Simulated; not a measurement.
In the unnamed program at the r²SCAN+D4 level (PAW), Yb in the fcc (Cu type) structure (Fm-3m) relaxes to a = 5.177 Å. Yb has 12 nearest neighbours from 3.66 Å (cuboctahedral).

Electronic character: borderline between a semimetal and a very small gap (occupied and empty states lie 0.04 eV apart on the k-mesh used). The magnetic state found is non-magnetic (starting moments vanished).

Its a lies over 2 % below tabulated measurements. Another valence state doesn't explain this: the 4f shell holds about 13.8 electrons, so it is nearly full, as in ordinary divalent ytterbium.

Symmetry was held in the r²SCAN+D4 relaxation. The workflow began spin-polarised and lost its moments. The volume lies over 15 % below that of the usual cell of this phase: another minimum, or an error of the functional. The 4f shell is in the valence. No Hubbard U is applied. The pairwise dispersion correction was not fitted to metals. Spin–orbit coupling is left out wherever it is not named.

Potentials: the later of the program's two PAW sets.
